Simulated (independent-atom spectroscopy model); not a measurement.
**X-ray reflectivity of SnO₂ / MgO**

Simulated: specular X-ray reflectivity by Parratt recursion with Névot-Croce roughness and Henke factors; no beam divergence or background; θ is the grazing angle of incidence, not 2θ. Photon energy 6930.3 eV; layers from the top.

```
layer  density (g/cm³)  thickness (nm)  roughness of its top (nm)
 SnO₂              6.2            3.13                       0.39
  MgO             3.58       substrate                       0.77
```

```tsv
θ (°)	log₁₀ R
0.1	-0.02
0.15	-0.04
0.2	-0.05
0.25	-0.07
0.3	-0.11
0.35	-0.68
0.4	-1.01
0.45	-1.23
0.5	-1.40
0.55	-1.55
0.6	-1.69
0.65	-1.82
0.7	-1.94
0.75	-2.06
0.8	-2.18
0.85	-2.29
0.9	-2.41
0.95	-2.53
1	-2.64
1.05	-2.76
1.1	-2.88
1.15	-3.00
1.2	-3.12
1.25	-3.24
1.3	-3.36
1.35	-3.47
1.4	-3.59
1.45	-3.70
1.5	-3.80
1.55	-3.90
1.6	-3.98
1.65	-4.06
1.7	-4.13
1.75	-4.19
1.8	-4.25
1.85	-4.30
1.9	-4.35
1.95	-4.39
2	-4.44
2.05	-4.49
2.1	-4.53
2.15	-4.58
2.2	-4.63
2.25	-4.69
2.3	-4.74
2.35	-4.80
2.4	-4.86
2.45	-4.92
2.5	-4.98
2.55	-5.04
2.6	-5.11
2.65	-5.17
2.7	-5.23
2.75	-5.30
2.8	-5.36
2.85	-5.43
2.9	-5.49
2.95	-5.55
3	-5.61
3.05	-5.68
```

The reflectivity stays below one half from 0.35° on. Away from its ends the grid shows no minima deeper than 0.02 in log₁₀ R, and log₁₀ R is -5.7 at 3.05°.
